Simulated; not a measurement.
Input:

SiGe$_{3}$:
```cif
data_Ge3Si
_chemical_formula_sum 'Si1 Ge3'
_space_group_name_H-M_alt 'P-4m2'
_space_group_IT_number 115
_space_group_name_Hall 'P -4 -2'
_cell_length_a 3.96655
_cell_length_b 3.96655
_cell_length_c 5.59420
_cell_angle_alpha 90.000
_cell_angle_beta 90.000
_cell_angle_gamma 90.000
loop_
_atom_site_label
_atom_site_type_symbol
_atom_site_symmetry_multiplicity
_atom_site_Wyckoff_symbol
_atom_site_fract_x
_atom_site_fract_y
_atom_site_fract_z
_atom_site_occupancy
Si1 Si 1 a 0.00000 0.00000 0.00000 1
Ge1 Ge 2 g 0.50000 0.00000 0.24409 1
Ge2 Ge 1 c 0.50000 0.50000 0.50000 1
```

This is the PBEsol-relaxed structure.

**Question.** All from PBEsol (plane waves, PAW), unless another level is named. Predict the formation energy from the elements (no fitted shifts).

**Answer.** 0.013 eV/atom.

**Question.** What about the electron effective mass?

**Answer.** 0.069, 0.099, 0.20 mₑ (principal values).

**Question.** Next, the gap with spin–orbit coupling?

**Answer.** 0.14 eV.

**Question.** Predict the HSE06 gap on the PBEsol cell.

**Answer.** 0.94 eV.

**Question.** Predict the weight of the conduction-edge state by species (Voronoi cells).

**Answer.** Ge 80 %, Si 20 %.

The start of the workflow was typed in or built on a structure type; neither database checked (COD, Materials Project) lists it. Its standing as an ambient phase is unchecked. Symmetry was held in the PBEsol relaxation; of distortions, only those at the zone centre were tested. The references are the lowest solids computed at this level, not always the standard phases. Spin–orbit coupling is left out wherever it is not named.

Potentials: the earlier of the program's two PAW sets. The files were generated under PBE; for other functionals the program regenerates the frozen cores, and for LDA and PBEsol the local potential too.
